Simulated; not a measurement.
**CrB-type AcSb**

The computed numbers are results of PBE, scalar-relativistic (no spin polarisation) in a plane-wave PAW code at 600 eV, Γ-centred 8×8×8 mesh, 0.05 eV Gaussian smearing; PAW files: the program's generated set soft_2.

```
CELL_PARAMETERS angstrom
2.23171 -6.36155 0.00000
2.23171 6.36155 0.00000
0.00000 0.00000 5.16485
ATOMIC_POSITIONS crystal
Ac 0.87640 0.12360 0.25000
Ac 0.12360 0.87640 0.75000
Sb 0.61370 0.38630 0.25000
Sb 0.38630 0.61370 0.75000
```

This is a trial structure made by placing the elements on a prototype's sites, so it needn't be the stable form.

The cell is relaxed to zero pressure at this level.

The cell has space group Cmcm (read at 0.01 Å). In it the stress is 0.00, 0.02, -0.02, 0.00, 0.00, 0.00 GPa and the largest force component 0.006 eV/Å. Each change below starts from this cell, without further relaxation. Stress is in GPa, positive in compression, in the order xx, yy, zz, yz, xz, xy; energies are counted from the cell above and are free energies with the smearing's entropy, which match forces and stress in a metal.

One atom was moved along a Cartesian axis, and these forces appeared. Which atom, and about how far?
| atom | Fx (eV/Å) | Fy | Fz |
| --- | --- | --- | --- |
| Ac1 | -0.058 | -0.016 | 0.000 |
| Ac2 | -0.571 | -0.017 | 0.000 |
| Sb3 | 0.497 | -0.012 | 0.000 |
| Sb4 | 0.131 | 0.046 | 0.000 |

Atom 2 (Ac) is moved by 0.20 Å along x; the energy changes by 56.5 meV per cell.

What happens when atom 1 (Ac) is moved by 0.20 Å along z?

The energy changes by 83.3 meV per cell, and the force on it along the shift is -0.840 eV/Å (−F/u = 4.20 eV/Å²). Stress: 0.55, 0.09, 0.41, -0.02, 0.00, 0.00.
```tsv
atom	Fx (eV/Å)	Fy	Fz
Ac1	0.000	0.030	-0.840
Ac2	0.000	0.009	0.208
Sb3	0.000	-0.023	-0.012
Sb4	0.000	-0.016	0.644
```

What stress follows from an engineering strain of 1 % in zz, atoms carried along?

-0.46, -0.26, -0.88, 0.00, 0.00, 0.00 GPa; the energy changes by 4.1 meV per cell.
```
atom  Fx (eV/Å)      Fy     Fz
 Ac1      0.000  -0.007  0.000
 Ac2      0.000   0.007  0.000
 Sb3      0.000   0.012  0.000
 Sb4      0.000  -0.012  0.000
```
The change of the stress over the strain gives a clamped-atom stiffness of about 86 GPa for this component, a secant value that lies under the elastic constant in tension and over it in compression, by several per cent for each per cent of strain.
In a harmonic crystal the energy would rise by V(½Cε² − σ₀ε), with σ₀ the stress of the unstrained cell, = 4.1 meV, which matches.

A single strain component, atoms carried along, gave the stress -0.21, -1.55, -0.55, 0.00, 0.00, 0.00. Which component, and about how large?

An engineering strain of 2 % in yy; the energy changes by 14.6 meV per cell.

No spin–orbit coupling, a notable omission for heavy elements.

Cost: 5 timed runs behind this (PBE single point; inputs of 4 atoms) needed 43 s to 3.6 min of wall time each (median 1.7 min), on 2 threads (processor not recorded). The program was a development build.
